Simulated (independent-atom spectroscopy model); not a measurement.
**Ion backscattering of ZnIn₃Au₁₂**

Material: ZnIn₃Au₁₂, density 15.426 g/cm³ (from a DFT-relaxed cell). Calculated for a thin film: kinematic factor at the mean atomic weight, Rutherford cross section in the laboratory frame with L'Ecuyer screening, area = atoms × cross section. Energy loss, isotope splitting and nuclear resonances are left out, resolution is ideal, and atoms about as light as the ion give no peak.

Conditions: 2 MeV ⁷Li ions, scattering angle 170°.

| energy (keV) | assignment | relative intensity | kinematic factor | cross section (b/sr) |
| --- | --- | --- | --- | --- |
| 1304 | Zn | 1.2 | 0.6520 | 2.58 |
| 1569 | In | 9.7 | 0.7844 | 6.96 |
| 1736 | Au | 100.0 | 0.8681 | 18.0 |

Task: How do the shares of the listed intensity compare with the atomic fractions?

Result: Au: 90.2 % of the intensity, 75.0 % of the atoms; In: 8.7 % of the intensity, 18.8 % of the atoms; Zn: 1.1 % of the intensity, 6.2 % of the atoms. The Rutherford cross section grows roughly as Z².
